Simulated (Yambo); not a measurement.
Yambo run on Sr2TiO4 (space group I4/mmm, No. 139). The wavefunctions come from this Quantum ESPRESSO step (LDA, PseudoDojo standard norm-conserving files, scalar-relativistic):

```
&CONTROL
  calculation = 'nscf'
  pseudo_dir = './pseudo'
  outdir = './out'
/
&SYSTEM
  ibrav = 0
  nat = 7
  ntyp = 3
  ecutwfc = 84.0
  ecutrho = 336.0
  occupations = 'fixed'
  force_symmorphic = .true.
  nbnd = 115
/
&ELECTRONS
  conv_thr = 7.000000000000001e-09
  diago_full_acc = .true.
  diago_thr_init = 1e-08
/
ATOMIC_SPECIES
O 15.9990 O.upf
Ti 47.8670 Ti.upf
Sr 87.6200 Sr.upf
CELL_PARAMETERS angstrom
 -1.948120000000   1.948120000000   6.297190000000
  1.948120000000  -1.948120000000   6.297190000000
  1.948120000000   1.948120000000  -6.297190000000
ATOMIC_POSITIONS crystal
O   0.841980000000   0.841980000000   0.000000000000
O   0.158020000000   0.158020000000   0.000000000000
O   0.500000000000   0.000000000000   0.500000000000
O   0.000000000000   0.500000000000   0.500000000000
Ti   0.000000000000   0.000000000000   0.000000000000
Sr   0.645350000000   0.645350000000  -0.000000000000
Sr   0.354650000000   0.354650000000   0.000000000000
K_POINTS automatic
4 4 4 0 0 0
```

Yambo input:

```
rim_cut
gw0
dyson
el_el_corr
HF_and_locXC
ppa
em1d
RandQpts= 1000000
RandGvec= 1 Ry
EXXRLvcs= 84 Ry
VXCRLvcs= 336 Ry
Chimod= "HARTREE"
% BndsRnXp
 2 | 113 |
%
NGsBlkXp= 6 Ry
% LongDrXp
 1.0 | 1.0 | 1.0 |
%
PPAPntXp= 27.2114 eV
% GbndRnge
 1 | 113 |
%
GTermKind= "BG"
DysSolver= "n"
ExtendOut
% QPkrange
 1 | 1 | 28 | 29 |
 3 | 3 | 28 | 29 |
 6 | 6 | 28 | 29 |
 8 | 8 | 28 | 29 |
 13 | 13 | 28 | 29 |
%
```

k points by index: 1 = Γ, 3 = X, 6 = N, 8 = P, 13 = Z.

Resulting energies as the program prints them:

```
#    K-point    Band    Eo [eV]    E [eV]    E-Eo [eV]    Vxc [eV]    Vnlxc [eV]    Sc|Eo [eV]    Sc|E [eV]    dSc/dw|Eo [eV]    Re(Z)    Im(Z)
#
    1    28    -0.165623    -0.635775    -0.470152    -19.56194    -24.64875    4.484644    4.616666    -7.639034    0.780803    -0.001343
    1    29    1.957961    3.508076    1.550115    -18.93341    -11.43494    -5.525808    -5.948352    -7.416757    0.785815    -0.001387
    3    28    0.000000    -0.443663    -0.443663    -19.18179    -24.33017    4.576630    4.704713    -7.853420    0.776029    -0.001370
    3    29    4.157688    5.724935    1.567247    -20.42813    -12.65040    -5.744376    -6.210475    -8.086183    0.770860    -0.006448
    6    28    -0.298983    -0.767916    -0.468932    -18.61469    -23.67967    4.462260    4.596044    -7.761087    0.778078    -0.001373
    6    29    3.165081    4.723516    1.558436    -20.17943    -12.75586    -5.399320    -5.865140    -8.132598    0.769898    -0.001610
    8    28    -0.205406    -0.562649    -0.357243    -19.79455    -24.89915    4.644472    4.747355    -7.833874    0.776462    -0.001342
    8    29    4.225073    5.790405    1.565332    -20.59788    -12.63311    -5.890857    -6.399434    -8.816006    0.754976    -0.015561
    13    28    -0.275837    -0.714172    -0.438336    -19.58043    -24.64159    4.498938    4.622822    -7.688323    0.779700    -0.001349
    13    29    1.964957    3.517338    1.552382    -18.96955    -11.45430    -5.538890    -5.962871    -7.431118    0.785489    -0.001390
```
(The two width columns are left out.) Convergence of these settings isn't established.

Geometry of the Materials Project entry, not relaxed at this level.
